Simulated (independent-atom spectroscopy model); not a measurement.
**X-ray reflectivity of Pt / C / SiO₂**

Simulated: specular X-ray reflectivity by Parratt recursion with Névot-Croce roughness and Henke factors; no beam divergence or background; θ is the grazing angle of incidence, not 2θ. Photon energy 6930.3 eV; layers from the top.

```
layer  density (g/cm³)  thickness (nm)  roughness of its top (nm)
   Pt            20.89            19.7                       0.34
    C             2.04            8.37                       0.54
 SiO₂              2.2       substrate                       0.29
```

```csv
θ (°),log₁₀ R
0.09,-0.01
0.13,-0.02
0.17,-0.03
0.21,-0.04
0.25,-0.04
0.29,-0.05
0.33,-0.06
0.37,-0.07
0.41,-0.08
0.45,-0.10
0.49,-0.11
0.53,-0.14
0.57,-0.17
0.61,-0.22
0.65,-0.32
0.69,-0.53
0.73,-0.79
0.77,-0.84
0.81,-1.11
0.85,-1.50
0.89,-1.37
0.93,-1.30
0.97,-1.50
1.01,-1.97
1.05,-2.07
1.09,-1.78
1.13,-1.73
1.17,-1.91
1.21,-2.35
1.25,-2.62
1.29,-2.28
1.33,-2.11
1.37,-2.17
1.41,-2.46
1.45,-2.95
1.49,-2.92
1.53,-2.57
1.57,-2.46
1.61,-2.56
1.65,-2.88
1.69,-3.35
1.73,-3.20
1.77,-2.90
1.81,-2.80
1.85,-2.90
1.89,-3.19
1.93,-3.61
1.97,-3.54
2.01,-3.24
2.05,-3.12
```

The reflectivity stays below one half from 0.65° on. Away from its ends the grid shows 6 minima deeper than 0.02 in log₁₀ R, and log₁₀ R is -3.1 at 2.05°.
